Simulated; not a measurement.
Zr3N4:
```xyz
14
Lattice="-3.3881 3.3881 3.3881 3.3881 -3.3881 3.3881 3.3881 3.3881 -3.3881" Properties=species:S:1:pos:R:3 pbc="T T T"
N      0.4387     0.4387     0.4387
N     -1.2553     1.2553     4.6435
N     -0.4387     2.9494     0.4387
N      4.6435    -1.2553     1.2553
N      0.4387    -0.4387     2.9494
N      2.1328     2.1328     2.1328
N      2.9494     0.4387    -0.4387
N      1.2553     4.6435    -1.2553
Zr     2.5411     0.0000     1.6941
Zr     1.6941     2.5411     0.0000
Zr     0.8470     0.0000     5.0822
Zr     5.0822     0.8470     0.0000
Zr     0.0000     1.6941     2.5411
Zr     0.0000     5.0822     0.8470
```

Tensor components refer to the Cartesian frame of this cell.

Question: Give the high-frequency dielectric tensor and the Born effective charge tensors of the independent atoms from DFPT, r²SCAN in a plane-wave PAW code.

Answer: 
ε∞:
```
11.3  0.00  0.00
0.00  11.3  0.00
0.00  0.00  11.3
```
Z* of atom 1 (N), rows: field, columns: displacement, in e:
```
-3.83  -0.31  -0.04
-0.04  -3.83  -0.31
-0.31  -0.04  -3.83
```
Z* of atom 9 (Zr), rows: field, columns: displacement, in e:
```
 4.71   0.00   0.00
 0.00   5.31   0.18
 0.00  -0.18   5.31
```

Static charges for comparison (Bader): N1 -1.73, Zr9 +2.31 e. Born charges measure polarisation by displacement and can exceed these by far.

Space group I-43d. The cell was relaxed with r²SCAN under the symmetry of its start. No spin polarisation was allowed. Spin–orbit coupling is left out wherever it is not named.

Potentials: the later of the program's two PAW sets.
